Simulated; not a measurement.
Theory: DFT PBE, scalar-relativistic, plane waves, PAW. Settings: cutoff 420 eV, Γ-centred meshes spaced at most about 0.3 Å⁻¹, and about 0.25 Å⁻¹ or finer for metals (2π included), Gaussian smearing. No spin polarisation in the final relaxations.

Temperature and zero-point effects are left out. Lower structures may exist.

**Question.** Order these relaxed structures of Ge2W by energy, lowest first, with the energy over the lowest of them.
A.

```
CELL_PARAMETERS angstrom
2.28679 1.32028 3.07199
-2.28679 1.32028 3.07199
0.00000 -2.64056 3.07199
ATOMIC_POSITIONS crystal
Ge 0.78352 0.78352 0.78352
Ge 0.21648 0.21648 0.21648
W 0.50000 0.50000 0.50000
```

B.

```
CELL_PARAMETERS angstrom
4.33356 0.00000 0.00000
0.00000 5.18537 0.00000
0.00000 0.00000 4.70132
ATOMIC_POSITIONS crystal
Ge 0.00000 0.74799 0.82912
Ge 0.00000 0.25201 0.82912
Ge 0.50000 0.24799 0.17088
Ge 0.50000 0.75201 0.17088
W 0.00000 0.00000 0.35439
W 0.50000 0.50000 0.64561
```

C.

```
CELL_PARAMETERS angstrom
2.77575 0.00000 0.00000
-1.38788 2.40387 0.00000
0.00000 0.00000 8.25915
ATOMIC_POSITIONS crystal
Ge 0.00000 0.00000 0.32688
Ge 0.00000 0.00000 0.67312
W 0.00000 0.00000 0.00000
```

D.

```
CELL_PARAMETERS angstrom
-1.67172 1.67172 4.14395
1.67172 -1.67172 4.14395
1.67172 1.67172 -4.14395
ATOMIC_POSITIONS crystal
Ge 0.33759 0.33759 0.00000
Ge 0.66241 0.66241 0.00000
W 0.00000 0.00000 0.00000
```

**Answer.** D (0 meV/atom), B (388 meV/atom), C (579 meV/atom), A (596 meV/atom). Forms: D I4/mmm; B Pmmn; C P6/mmm; A R-3m. Counting Ge atoms around W (those within 1.25 times the shortest such distance or 1.15 times the sum of covalent radii, 1.27 where that leaves under three): D has W 10; B has W 8; C has W 2; A has W 8. Even the lowest lies +0.07 eV/atom against the elements.

These runs have no spin–orbit coupling, which can matter for W. The I4/mmm cell at 15.4 Å³/atom was relaxed from a cell as deposited in COD. With atoms moved at random, I4/mmm came back. Other cells relaxed within their symmetry can be saddle points. Some types were kept out of the candidates beforehand, so the set may lack a known form.

Cost: 4 of the runs behind this (PBE cell relaxation; inputs of 3 to 6 atoms) took 55 s to 5 min of wall time each, on one thread of Arm Neoverse V2. Launch command: `dft run input.yaml --threads 1 --pin off --max-ram 2560MiB --backend cpu --events-out ev --progress --plain --runs-dir out`. The hosts were shared, and the program was a development build.
